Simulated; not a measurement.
Given:

BaCuSF:
```cif
data_Ba2Cu2F2S2
_chemical_formula_sum 'Ba2 Cu2 S2 F2'
_space_group_name_H-M_alt 'P 1'
_space_group_IT_number 1
_cell_length_a 4.03497
_cell_length_b 4.03497
_cell_length_c 8.96159
_cell_angle_alpha 90.000
_cell_angle_beta 90.000
_cell_angle_gamma 90.000
loop_
_space_group_symop_operation_xyz
  'x, y, z'
loop_
_atom_site_label
_atom_site_type_symbol
_atom_site_fract_x
_atom_site_fract_y
_atom_site_fract_z
_atom_site_occupancy
Ba1 Ba 0.00000 0.50000 0.81973 1
Ba2 Ba 0.50000 0.00000 0.18027 1
Cu1 Cu 0.50000 0.50000 0.50000 1
Cu2 Cu 0.00000 0.00000 0.50000 1
S1 S 0.00000 0.50000 0.35613 1
S2 S 0.50000 0.00000 0.64387 1
F1 F 0.50000 0.50000 0.00000 1
F2 F 0.00000 0.00000 0.00000 1
```

This is the PBEsol-relaxed structure.

Task: All from PBEsol (plane waves, PAW), unless another level is named. Estimate the electronic dielectric constant ε∞ (DFPT).

Result: 6.41 (xx = yy), 4.51 (zz).

Task: Give the Born charges (a third of the trace).

Result: Ba +3.03, Cu +0.74, S -2.03, F -1.74 e.

Task: Give the static dielectric constant ε0 (ions relaxed, cell fixed).

Result: 14.2 (xx = yy), 12.9 (zz).

Space group P4/nmm. The workflow started from a Materials Project entry (that database holds measured and hypothetical structures alike); the Crystallography Open Database copy checked does not list it. Its standing as an ambient phase is unchecked. The cell was relaxed with PBEsol under the symmetry of its start; whether a distortion lowers the energy is not shown. The run is not spin-polarised. No Hubbard U is applied. Scalar-relativistic: spin–orbit coupling is off unless named, which matters more the heavier the elements.

Potentials: the earlier of the program's two PAW sets. The files were generated under PBE; for other functionals the program regenerates the frozen cores, and for LDA and PBEsol the local potential too.
